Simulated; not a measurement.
# Ga2O and its competing phases

The calculation used DFT PBE, scalar-relativistic, plane waves, PAW. All cells share a 420 eV cutoff and Γ-centred k meshes spaced at most about 0.3 Å⁻¹ (about 0.25 or finer for metals, 2π included). No spin polarisation.

The zero of energy is the elements' standard structures at the same level (O₂ as a molecule); no fitted shifts are applied.

All energies are static (0 K, no zero-point motion).

The competitors are the elements and 2 reference phases of this chemical system (from databases or known types: Ga2O, Ga2O3), relaxed at the same level; other known phases may be missing.

The candidate was reached from: random cell.

```xyz
3
Lattice="4.2359 0.0000 0.0000 -2.1179 3.6684 0.0000 0.0000 0.0000 3.0596" Properties=species:S:1:pos:R:3 pbc="T T T"
Ga    0.0000    2.4456    0.0000
Ga    2.1179    1.2228    0.0000
O     0.0000    0.0000    1.5298
```

Problem. Into what would it decompose?

Solution. Its formation energy is 0.183 eV/atom. The lowest competing mixture at this composition is this:

```tsv
phase	space group	source	share of atoms	ΔE_f (eV/atom)
Ga	-	element	0.4444	-0.0013
Ga2O3	C2/m (No. 12)	Materials Project	0.5556	-1.823
```

The lowest database cell of Ga (-0.0013) lies slightly below the reference, hence the non-zero entry.

The mixture lies at -1.013 eV/atom, and the candidate lies 1.20 eV/atom above it. The candidate matches no cell in the subsets of the Crystallography Open Database and the Materials Project at hand. A phase this far over the hull is unlikely to be made.
